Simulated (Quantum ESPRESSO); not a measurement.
## Quadrupole interaction in N$_{2}$

```
N
1.0
    5.81510     0.00000     0.00000
    0.00000     5.81510     0.00000
    0.00000     0.00000     5.81510
N
8
Direct
  0.06390   0.06390   0.06390
  0.43610   0.93610   0.56390
  0.56390   0.43610   0.93610
  0.93610   0.56390   0.43610
  0.95414   0.95414   0.95414
  0.54586   0.04586   0.45414
  0.45414   0.54586   0.04586
  0.04586   0.45414   0.54586
```
The geometry is a computed Materials Project entry, not a measured one. It is N2 in P2₁3; whether this form has been observed was not checked. Stability against distortions was not tested. Forces on the atoms reach 0.30 eV/Å at this level.

Computed: field gradients by a PBE PAW density (pw.x of a modified build of Quantum ESPRESSO, JTH datasets) with the all-electron reconstruction of Petrilli and co-workers, 25 Ha, k-mesh 4×4×4 through Γ.

```json
[
 {"site": "N1 (atoms 1, 2, 3, 4)", "site symmetry": "3", "Vzz (10²¹ V/m²)": "-11.59", "η_Q": "0.00", "∣C_Q∣ (MHz)": "5.72 (¹⁴N)"},
 {"site": "N2 (atoms 5, 6, 7, 8)", "site symmetry": "3", "Vzz (10²¹ V/m²)": "-11.62", "η_Q": "0.00", "∣C_Q∣ (MHz)": "5.73 (¹⁴N)"}
]
```

Quadrupole moments taken as inputs (sizes, barn, from the tables of PySCF and pymatgen): ¹⁴N 0.0204.

Principal values are ordered |Vxx| ≤ |Vyy| ≤ |Vzz|, η = (Vxx − Vyy)/Vzz, and C_Q = eQVzz/h is given by its size. Cores are frozen. Against all-electron runs on small test molecules, this scheme's |Vzz| missed by under 1 % on N.
